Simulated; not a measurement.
Ti₂Cu:
```cif
data_Cu2Ti4
_chemical_formula_sum 'Ti4 Cu2'
_space_group_name_H-M_alt 'I4/mmm'
_space_group_IT_number 139
_space_group_name_Hall '-I 4 2'
_cell_length_a 2.89935
_cell_length_b 2.89935
_cell_length_c 10.59080
_cell_angle_alpha 90.000
_cell_angle_beta 90.000
_cell_angle_gamma 90.000
loop_
_atom_site_label
_atom_site_type_symbol
_atom_site_symmetry_multiplicity
_atom_site_Wyckoff_symbol
_atom_site_fract_x
_atom_site_fract_y
_atom_site_fract_z
_atom_site_occupancy
Ti1 Ti 4 e 0.00000 0.00000 0.33849 1
Cu1 Cu 2 a 0.00000 0.00000 0.00000 1
```
(The calculation used a cell of 3 atoms; values per cell refer to that cell.)

Relaxed with DFT-PBEsol with PAW potentials. Indices refer to the conventional cell of I4/mmm, a = b = 2.899 Å, c = 10.591 Å, α = β = γ = 90.00°.

### Question
Simulate the powder diffraction pattern (Co Kα, λ = 1.79026 Å; lines above 1 %) up to 2θ = 90°.

### Answer
Simulated powder pattern, Co Kα, λ = 1.79026 Å (kinematic, ideal powder, no thermal factors, no anomalous dispersion; the 30 strongest lines at most, above 1 %, up to 2θ = 90°):

```tsv
2θ (°)	d (Å)	I/Imax (%)	hkl
19.46	5.295	5.8	(002)
37.34	2.796	2.6	(101)
47.10	2.241	100	(103)
51.78	2.050	38	(110)
55.83	1.912	1.8	(112)
60.94	1.765	11	(006)
63.12	1.710	2.1	(105)
76.26	1.450	11	(200)
84.01	1.338	17	(116)
```

The first step of the workflow began from a Materials Project structure, measured or hypothetical; the Crystallography Open Database copy checked does not list it. Whether it is the stable phase at ambient conditions was not checked. The PBEsol relaxation kept the symmetry of its start; whether a distortion lowers the energy is not shown. The run is not spin-polarised. Axis ratios of metals converge slowly with the k-mesh, so a and c are less sure than the volume.

Potentials: the later of the program's two PAW sets.
